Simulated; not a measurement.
Level of theory: DFT LDA, scalar-relativistic, plane waves, PAW.

Settings: cutoff 420 eV, Γ-centred mesh 15×15×4 on the computed 4-atom cell, Gaussian smearing of 0.10 eV; no spin polarisation.

```yaml
crystal:
  lattice:
    - [3.70146, 0.00000, 0.00000]
    - [-1.85073, 3.20556, 0.00000]
    - [0.00000, 0.00000, 11.53749]
  atoms:
    - { symbol: Ca, position: [0.66667, 0.33333, 0.64302] }
    - { symbol: Ca, position: [0.33333, 0.66667, 0.35698] }
    - { symbol: Mg, position: [0.33333, 0.66667, 0.88746] }
    - { symbol: Mg, position: [0.66667, 0.33333, 0.11254] }
```

(1) Is this geometry at equilibrium? Which atom feels the largest force?

(2) Give all forces and the stress.

## Answers

(1) It isn't. Atom 3 (Mg) feels (0.00, 0.00, 0.07) eV/Å, 0.073 eV/Å in size, and symmetry-related atoms feel the same size.

(2)
| atom | Fx | Fy | Fz |
| --- | --- | --- | --- |
| Ca1 | 0.000 | 0.000 | 0.059 |
| Ca2 | 0.000 | 0.000 | -0.059 |
| Mg3 | 0.000 | 0.000 | 0.073 |
| Mg4 | 0.000 | 0.000 | -0.073 |
Stress (GPa, compression positive):
```
-2.25  0.00  0.00
 0.00 -2.25  0.00
 0.00  0.00 -3.07
```

Time and hardware: the LDA single point behind this (4 atoms in its input) took 34 s of wall time on one thread (processor not recorded). The program was a development build.
